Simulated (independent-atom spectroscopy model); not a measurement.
## X-ray reflectivity of SiC / Cu / GaN

Simulated: specular X-ray reflectivity by Parratt recursion with Névot-Croce roughness and Henke factors; no beam divergence or background; θ is the grazing angle of incidence, not 2θ. Photon energy 10000 eV; layers from the top.

```tsv
layer	density (g/cm³)	thickness (nm)	roughness of its top (nm)
SiC	3.14	2.89	0.14
Cu	7.65	2.22	0.23
GaN	6.15	substrate	0.25
```

(θ (°), log₁₀ R): (0.100, -0.02), (0.150, -0.03), (0.200, -0.05), (0.250, -0.10), (0.300, -0.88), (0.350, -1.30), (0.400, -1.61), (0.450, -1.91), (0.500, -2.20), (0.550, -2.51), (0.600, -2.85), (0.650, -3.23), (0.700, -3.59), (0.750, -3.73), (0.800, -3.61), (0.850, -3.47), (0.900, -3.37), (0.950, -3.32), (1.000, -3.31), (1.050, -3.33), (1.100, -3.37), (1.150, -3.44), (1.200, -3.53), (1.250, -3.65), (1.300, -3.78), (1.350, -3.93), (1.400, -4.11), (1.450, -4.29), (1.500, -4.48), (1.550, -4.65), (1.600, -4.81), (1.650, -4.94), (1.700, -5.05), (1.750, -5.16), (1.800, -5.31), (1.850, -5.53), (1.900, -5.86), (1.950, -6.45), (2.000, -6.99), (2.050, -6.18)

The reflectivity stays below one half from 0.3° on. Away from its ends the grid shows 2 minima deeper than 0.02 in log₁₀ R, and log₁₀ R is -6.2 at 2.05°.
